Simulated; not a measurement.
Values for one crystal, relaxed and computed with an electronic-structure code at the PBEsol level (PAW); other levels are named.

| Property | Result |
|---|---|
| Volume per atom | 6.63 Å³ |
| Electronic character | metallic (no gap) |
| Zone-centre stability | no imaginary mode at Γ |
| Density of states at the Fermi level | 0.11 states/eV per atom (mean over ±0.08 eV) |
| Elastic constants (relaxed ions, GPa) | C11 = 732, C12 = 51.9, C13 = 105, C33 = 1170, C44 = 77.1, C66 = 67.4 |
| Poisson's ratio | 0.30 |
| Young's modulus | 405 GPa |

Q: Which compound is it?
A) Sb, A7 (α-As type)
B) C, P4_2/mmc (C on 2e, C on 4i)
C) Ge, P6_3/mmc (Ge on 4e, Ge on 4f)
D) Te, simple cubic

A: B, C, P4_2/mmc (C on 2e, C on 4i)

The start of the workflow was typed in or built on a structure type; neither database checked (COD, Materials Project) lists it. It is not the phase usual at ambient conditions (space group No. 194, 227). The PBEsol relaxation kept the symmetry of its start. As this level gives no gap, shear constants depend on the k-mesh and smearing (Fermi–Dirac, 0.1 eV here).

Potentials: the earlier of the program's two PAW sets. The files were generated under PBE; for other functionals the program regenerates the frozen cores, and for LDA and PBEsol the local potential too.
